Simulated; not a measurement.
The cell whose phonons are given is a generated cell of Bi: the first start was made by placing the elements on the sites of a structure type, and the end was not matched to a known phase here, so it may be hypothetical. Known forms of Bi include space group No. 166.

Phonons of a relaxed structure of Bi by density-functional perturbation theory (low response-accuracy setting, no LO–TO term) at Γ and zone-boundary points with q components 0 or ½ of the primitive reciprocal vectors. Calculation: r2SCAN (plane waves to 500 eV, PAW, scalar-relativistic). Γ-centred k-mesh 16×16×16, Fermi–Dirac smearing 0.05 eV. The values are rounded to 5 cm⁻¹; in metals and narrow-gap cells they move by 10 % and more with mesh and smearing.

```
CELL_PARAMETERS angstrom
      0.00000     2.50266     2.50266
      2.50266     0.00000     2.50266
      2.50266     2.50266     0.00000
ATOMIC_POSITIONS crystal
  Bi 0.00000 0.00000 0.00000
```

Space group Fm-3m (No. 225), fcc (Cu type).

```json
[
 {"q": "Γ", "wavenumbers (cm⁻¹; i marks imaginary)": "0 (×3)"},
 {"q": "L (½, 0, 0)", "wavenumbers (cm⁻¹; i marks imaginary)": "30i (×2), 15"},
 {"q": "X (½, ½, 0)", "wavenumbers (cm⁻¹; i marks imaginary)": "30i (×2), 30"}
]
```

Task: What do these wavenumbers say about the structure?

Result: It is dynamically unstable: imaginary modes at L (½, 0, 0) (30i cm⁻¹), X (½, ½, 0) (30i cm⁻¹).

Task: The atoms are displaced along the most unstable mode at L (½, 0, 0) (one member of a degenerate set) (largest move 0.15 Å) and cell and atoms are relaxed. What results?

Result: The pattern moves Bi by 1.00 (largest amplitude of each element, relative to the largest of all) and lowers the symmetry to P-1 (No. 2) in a cell of 2 atoms. On relaxation it does not go back: it reaches C2/m (No. 12), 0.17 eV/atom below the parent; volume +7.3 %.

Bi is taken in the monoclinic space group C2/m (No. 12), Pearson symbol mS4. Lattice parameters: a = 5.914 Å, b = 3.446 Å, c = 7.141 Å, α = 90.00°, β = 112.40°, γ = 90.00°. Bi on 4i is coordinated by 1 Bi at 3.081 Å and 6 Bi at 3.422–3.446 Å. (Neighbours: up to the widest gap in distance over summed covalent radii, below 1.35, at either atom.)
(The calculation used a cell of 2 atoms; values per cell refer to that cell.)

Task: The atoms are displaced along the most unstable mode at X (½, ½, 0) (one member of a degenerate set) (largest move 0.15 Å) and cell and atoms are relaxed. What results?

Result: The pattern moves Bi by 1.00 (largest amplitude of each element, relative to the largest of all) and lowers the symmetry to Cmcm (No. 63) in a cell of 2 atoms. On relaxation it does not go back: it reaches Cmcm (No. 63) at a tolerance of 0.01 Å, Pm-3m (No. 221) at 0.1 Å, 0.24 eV/atom below the parent; volume +9.8 %.

```cif
data_Bi4
_chemical_formula_sum 'Bi4'
_space_group_name_H-M_alt 'Cmcm'
_space_group_IT_number 63
_space_group_name_Hall '-C 2c 2'
_cell_length_a 4.60057
_cell_length_b 4.60091
_cell_length_c 6.50644
_cell_angle_alpha 90.000
_cell_angle_beta 90.000
_cell_angle_gamma 90.000
loop_
_atom_site_label
_atom_site_type_symbol
_atom_site_symmetry_multiplicity
_atom_site_Wyckoff_symbol
_atom_site_fract_x
_atom_site_fract_y
_atom_site_fract_z
_atom_site_occupancy
Bi1 Bi 4 c 0.00000 0.50087 0.25000 1
```
(The calculation used a cell of 2 atoms; values per cell refer to that cell.)

No spin polarisation in the result.
